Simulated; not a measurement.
## Na4SnGe2S6 — 119Sn Mössbauer parameters

Cell: a computed structure from the Materials Project (it need not be an observed phase).

```cif
data_Na4SnGe2S6
_symmetry_space_group_name_H-M 'C2'
_symmetry_Int_Tables_number 5
_cell_length_a 6.9522
_cell_length_b 11.9370
_cell_length_c 7.7671
_cell_angle_alpha 90.000
_cell_angle_beta 106.939
_cell_angle_gamma 90.000
loop_
_atom_site_label
_atom_site_type_symbol
_atom_site_symmetry_multiplicity
_atom_site_Wyckoff_symbol
_atom_site_fract_x
_atom_site_fract_y
_atom_site_fract_z
Na1 Na 2 a 0.5000 0.0022 0.0000
Na2 Na 2 b 0.5000 0.1678 0.5000
Na3 Na 2 b 0.5000 0.8316 0.5000
Na4 Na 2 a 0.5000 0.6744 0.0000
Sn Sn 2 a 0.5000 0.3297 0.0000
Ge Ge 4 c 0.0595 0.0012 0.6636
S8 S 4 c 0.2425 0.8452 0.7541
S9 S 4 c 0.2407 0.1566 0.7504
S12 S 4 c 0.7854 0.9942 0.7648
```

One atom of each set is listed; the run and its k-mesh use a cell of 13 atoms with edges of 6.91, 6.91, 7.77 Å.

The numbers come from a DFT calculation (r2SCAN, plane waves and PAW, scalar-relativistic, 500 eV cutoff, Γ-centred 5×5×4 k-points, Fermi–Dirac smearing 0.02 eV).

Isomer shifts (against SnO₂) follow from the electron density at the nucleus, δ = α(ρ − ρ₀), with α = 0.093 mm s⁻¹ a₀³ and ρ₀ = 183072.84 a₀⁻³ from a line fitted to 8 measured compounds at this level of theory (rms miss 0.14 mm/s). ΔE_Q = ½eQV_zz(1 + η²/3)^½ with Q = -0.132 b for the 23.9 keV state.

**Question.** Where do the absorption lines lie?

**Answer.** Sn (1 atom a cell): δ = 3.89, |ΔE_Q| = 0.26 mm/s, a doublet too narrow to resolve, seen as one line at 3.89 mm/s.

The largest force is 0.3 eV/Å, so the atoms aren't at the calculated equilibrium and relaxing them would move these values. Without spin–orbit coupling (the program notes it for Sn) the gradients can shift by some per cent, and by up to a factor of two, as the program warns. With these PAW files V_zz is typically within 2 to 3 % of all-electron values, but misses above 10 % occur on Sn. Shifts outside the range of the fitted compounds (-0.5 to 3.2 mm/s for Sn) are extrapolations.

Hardware: 1 thread of Arm Neoverse V2 (aarch64; 8 cores open to the job, memory cap 2.5 GiB, no GPU), a shared host with a load of 0.6 a core. Wall time 2.6 min, CPU time 2.6 min, peak memory 1.4 GiB.
